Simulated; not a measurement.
TiS2 (CdI2 type)

```
CELL_PARAMETERS angstrom
      6.72118     0.00000     0.00000
     -1.68029     2.91036     0.00000
      0.00000     0.00000     5.52244
ATOMIC_POSITIONS crystal
  Ti 0.00000 0.00000 0.00000
  Ti 0.50000 0.00000 0.00000
  S  0.16667 0.66667 0.25857
  S  0.66667 0.66667 0.25857
  S  0.33333 0.33333 0.74143
  S  0.83333 0.33333 0.74143
```

Scan: atom 4 (S, nearest neighbour Ti at 2.409 Å; its periodic images, 3.4 Å or more away, move with it) is displaced towards the nearest neighbour, direction (-0.697, 0.403, -0.593) in Cartesian axes, by s. The other atoms stay.

Method: PBE-D3(BJ) (plane waves to 420 eV, PAW, scalar-relativistic). k mesh 13×13×7 (Γ-centred), Fermi-Dirac smearing 0.05 eV. E stands for the smeared free energy. With partly filled bands, energies and forces of such displacements shift with the k mesh and the smearing. At this level the bands of TiS2 touch or barely overlap. TiS2 is run without spin polarisation. TiS2 was relaxed with its symmetry unable to fall. ΔE is measured from the undisplaced structure. The last digit holds for this mesh only.

| s (Å) | ΔE (meV/cell) |
|---|---|
| -0.240 | 158.1 |
| -0.192 | 105.4 |
| -0.144 | 61.9 |
| -0.096 | 28.8 |
| -0.048 | 7.6 |
| 0.000 | 0.0 |
| 0.048 | 8.7 |
| 0.096 | 36.7 |
| 0.144 | 87.9 |
| 0.192 | 167.0 |
| 0.240 | withheld |

Fit a polynomial form (powers 2, 3, 4) to the given rows and predict ΔE at s = 0.240.

Least squares on the 10 given rows: ΔE = (3515)·s² + (4360)·s³ + (4805)·s⁴, in meV/cell with s in Å; root-mean-square residual 0.08 meV/cell. At 0.240 the fit gives 278.7 meV/cell; the calculation gives 279.7 meV/cell, so the extrapolation is off by -1.0 (-0.4 %). The quadratic term alone would give 202.5 meV/cell.

(A displaced cell: forces are minus the slopes of the energy, force constants its curvatures, and phonons follow from these.)
